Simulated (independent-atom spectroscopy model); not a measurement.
**LiErW₂O₈: X-ray fluorescence**

Material: LiErW₂O₈, density 7.392 g/cm³ (from a DFT-relaxed cell). Calculated with the Sherman equation for a thick sample under monochromatic light: primary fluorescence only, ideal detector. Only a fixed set of main lines is modelled (Kα, Kβ; from Sc Lℓ, Lη, Lα, Lβ1-4,6,15, Lγ1-3; from Gd Mα and Mβ, which are rough), and Siegbahn partners within 80 eV are merged at their weighted mean. Lines under 1 keV or 0.3 % are left out.

Input settings:

```yaml
task: "xrf"
elements: ["Li", "Er", "W", "O"]
counts: [1, 1, 2, 8]
density: 7.392   # g/cm^3
photon_energy: 30.0   # keV
incidence_angle: 90   # deg
take_off_angle: 30   # deg
```

Conditions: 30 keV photons, incidence 90°, take-off 30° from the surface.

```
energy (keV)  assignment  relative intensity  depth (μm)
       1.405    Er Mα1,2                0.34        0.39
       1.773     W Mα1,2                 1.6        0.37
       1.834        W Mβ                0.46        0.30
       6.151       Er Lℓ                0.74         2.6
       6.944    Er Lα1,2                23.0         3.5
       7.058       Er Lη                0.42         3.6
       7.387        W Lℓ                 4.8         4.1
       7.745      Er Lβ4                 5.4         4.6
       7.811      Er Lβ1                19.9         4.6
       7.909      Er Lβ6                0.32         4.8
       7.939      Er Lβ3                 7.8         4.8
       8.189   Er Lβ2,15                 5.8         5.2
       8.391     W Lα1,2               100.0         4.0
       8.724        W Lη                 2.1         4.4
       9.088      Er Lγ1                 3.6         4.8
       9.412    Er Lγ2,3                 3.1         4.5
       9.525       W Lβ4                15.1         4.6
       9.612       W Lβ6                 1.3         4.7
       9.672       W Lβ1                84.1         4.8
       9.819       W Lβ3                18.8         4.6
       9.960    W Lβ2,15                21.2         4.8
      11.285       W Lγ1                13.4         4.1
      11.646     W Lγ2,3                 6.8         3.6
```

The depth is the 1/e sampling depth of each line in this geometry.

No peak is listed for Li, O: its lines are not excited, lie outside the range or fall under the cut.
